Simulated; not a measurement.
In DFT-PBEsol with PAW potentials, ScPtN2 in the trigonal phase (R-3m; Sc on 3b, Pt on 3a, N on 6c) relaxes to a = 3.190 Å, c = 17.959 Å. Sc has 6 nearest neighbours from 2.16 Å (octahedral); Pt has 2 nearest neighbours from 1.87 Å (linear). Its formation energy from the elements is -0.29 eV/atom, with no fitted shifts.

Electronic character: metallic (no gap).

An equation-of-state fit gives a bulk modulus of 118 GPa. The highest mode at Γ lies at 24.01 THz.

The start of the workflow was typed in or built on a structure type; neither database checked (COD, Materials Project) lists it. Its standing as an ambient phase is unchecked. The cell was relaxed with PBEsol under the symmetry of its start; its stability against distortions is not shown here. The run is not spin-polarised. With an odd number of electrons in the cell and no spin polarisation, the count alone makes it a metal. As this level gives no gap, phonon frequencies hold no LO–TO term and depend on the k-mesh and smearing (Fermi–Dirac, 0.1 eV here). The references are the lowest solids computed at this level, not always the standard phases (solids in place of the gases). Scalar-relativistic: spin–orbit coupling is off unless named, which matters more the heavier the elements.

Potentials: the earlier of the program's two PAW sets. The files were generated under PBE; for other functionals the program regenerates the frozen cores, and for LDA and PBEsol the local potential too.
